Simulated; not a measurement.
## fluorite-structured PaH2

Computed with an electronic-structure code (plane waves, PAW, 420 eV cutoff): PBE+U (U_eff = 3 eV on Pa 5f), scalar-relativistic, collinear spin, 10×10×10 k-mesh, Gaussian smearing of 0.05 eV; PAW files: the program's generated set soft_2.

```
CELL_PARAMETERS angstrom
0.00000 2.68984 2.68984
2.68984 0.00000 2.68984
2.68984 2.68984 0.00000
ATOMIC_POSITIONS crystal
Pa 0.00000 0.00000 0.00000
H 0.25000 0.25000 0.25000
H 0.75000 0.75000 0.75000
```

The start was a prototype's sites filled with these elements, not a measured cell.

Magnetic state: ferromagnetic, site spin moments Pa 0.81 μB.

Cell and atoms are those of this level's equilibrium.

The electronic state has lower symmetry than the lattice and leaves a non-hydrostatic stress of up to 0.3 GPa in this cell.

Path: Γ–X–U | K–Γ–L–W–X, with Γ = (0.000, 0.000, 0.000), X = (0.500, 0.000, 0.500), U = (0.625, 0.250, 0.625), K = (0.375, 0.375, 0.750), L = (0.500, 0.500, 0.500), W = (0.500, 0.250, 0.750) in reciprocal vectors of the calculation's cell.

Problem. Is it a metal or an insulator, and if it has a gap, where are the band edges on this path?

Solution. A metal: bands cross the Fermi level.

Levels between -3 and 5 eV from the Fermi level at the path's named points:
```tsv
point	spin	below E_F (eV)	above E_F (eV)
Γ	up	-1.39 -0.38 -0.38 -0.27	0.75 0.97 0.97 1.79 1.79 2.70 2.87 3.81
Γ	down	-0.18	0.17 0.17 1.21 1.25 1.25 2.28 2.28 2.98 3.00 3.33 4.03
X	up	-2.15	1.00 1.00 1.49 1.60 1.60 1.82 4.98
X	down		1.43 1.43 1.76 1.89 1.89 2.18 2.36
U	up	-2.29 -2.18	0.61 0.86 1.49 1.57 1.58 1.65 3.18 4.23 4.99
U	down	-2.18	1.02 1.29 1.77 1.86 1.95 1.98 2.08 3.70 4.95
K	up	-2.54 -2.01	0.74 0.89 1.34 1.49 1.59 1.81 3.14 4.38 4.94
K	down	-2.06	1.16 1.36 1.63 1.77 1.88 1.94 2.10 3.64 4.72
L	up	-1.96 -0.29 -0.19	0.54 0.85 1.55 1.57 1.66 1.66 4.72 4.82
L	down	-0.02	0.21 0.83 1.34 1.60 1.92 2.00 2.04 2.70 5.00
W	up	-2.15 -1.94 -0.20	0.98 1.46 1.48 1.63 1.70 2.65
W	down	-1.79	0.18 1.42 1.76 1.92 1.94 1.99 2.12 3.09
```

With a Hubbard U or exact exchange the result depends on the state in which the open shell ends, and a lower one can't be excluded. Scalar-relativistic only: spin–orbit splittings of the heavy atoms' levels are missing. The order of the orbitals lowers the symmetry, along an axis that is one of several equivalent ones. Site moments are of spin, integrated over atomic spheres. Outside insulating oxides and halides a U of this size tends to overlocalise the f electrons and swell the cell by several per cent or more; the magnetism that it makes in a metal isn't a prediction either.

Cost: a run of the calculation behind this (3 atoms in its input, 2 SCF iterations) took 23 s of wall time on 2 threads of Arm Neoverse V1, with a peak memory of 0.63 GiB. Command: `dft run input.yaml --threads 2 --pin off --max-ram 3072MiB --backend cpu --events-out ev --progress --plain --runs-dir out`. The host was shared, and the program was a development build.
